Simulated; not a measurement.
Trial structure of TbSbO₃, not yet relaxed:

```
CELL_PARAMETERS angstrom
4.33906 0.00000 0.00000
-2.16953 3.75774 0.00000
0.00000 0.00000 5.33692
ATOMIC_POSITIONS crystal
Tb 0.00000 0.00000 0.00000
Sb 0.00000 0.00000 0.50000
O 0.50000 0.00000 0.50000
O 0.00000 0.50000 0.50000
O 0.50000 0.50000 0.50000
```

The calculation used an electronic-structure code, DFT PBE, scalar-relativistic, plane waves, PAW, and for the lanthanide a 4f-in-core norm-conserving potential. Cutoff 690 eV; k points 6×6×4 on the computed 5-atom cell (Γ-centred); Gaussian smearing, width 0.10 eV; no spin polarisation.

The zero of energy is the elements' standard structures at the same level (O₂ as a molecule); no fitted shifts are applied.

**Question.** How far from equilibrium is it?

**Answer.** The pressure is 16.9 GPa (the mean over three directions, positive in compression), the largest force is 0.00 eV/Å (symmetry fixes the atoms), and the energy is +0.61 eV/atom against the elements. The shortest distance is 2.17 Å.

**Question.** Is it a good guess?

**Answer.** A fair one: relaxing gains about 0.19 eV/atom (the start's value is from the coarse mesh, so the gain is rough) in 11 ionic steps and ends at +0.41 eV/atom on the finer mesh. The symmetry stays P6/mmm (No. 191). The volume per atom grows by 19.9 %, from 17.4 to 20.9 Å³. The shortest distance goes from 2.17 Å (Sb–O and O–O) to 2.24 Å (Sb–O and O–O). Conventional cell: a = 4.477 Å, c = 6.009 Å. Around Tb lie 2 Sb at 3.00 Å; Sb is surrounded by 6 O at 2.24 Å and 2 Tb at 3.00 Å; around O lie 2 Sb at 2.24 Å and 4 O at 2.24 Å.

The last run used a 12×12×6 mesh (in the run's order of axes) for its 5-atom cell and Gaussian smearing of 0.10 eV. These runs have no spin–orbit coupling, which can matter for Sb. The relaxation can't lower the symmetry of the start, and the grade says only how near the guess is to its own end. A structure relaxed within its symmetry needn't be a true minimum. Another cell of TbSbO3 relaxed alike, in Pm-3m, lies 1.88 eV/atom lower, so this cell isn't the stable form at this level.

The lanthanide is trivalent by construction, without f bands, f moments or other valences. The reference runs of the other elements, and any phases without the lanthanide, used 420 eV, which shifts energies against them by under 10 meV/atom. The lanthanide's reference is the lowest of its hcp, dhcp and fcc cells.

Wall time of the runs with 5 atoms in the input, where recorded: PBE single point, 16 s; PBE cell relaxation (3 runs), 92 s to 4.8 min each. They ran on one thread of AMD EPYC (Zen 3). Launch command: `dft run input.yaml --threads 1 --pin off --max-ram 2560MiB --backend cpu --events-out ev --progress --plain --runs-dir out`. This isn't a like-for-like benchmark. The hosts were shared with other jobs. The program was a development build.
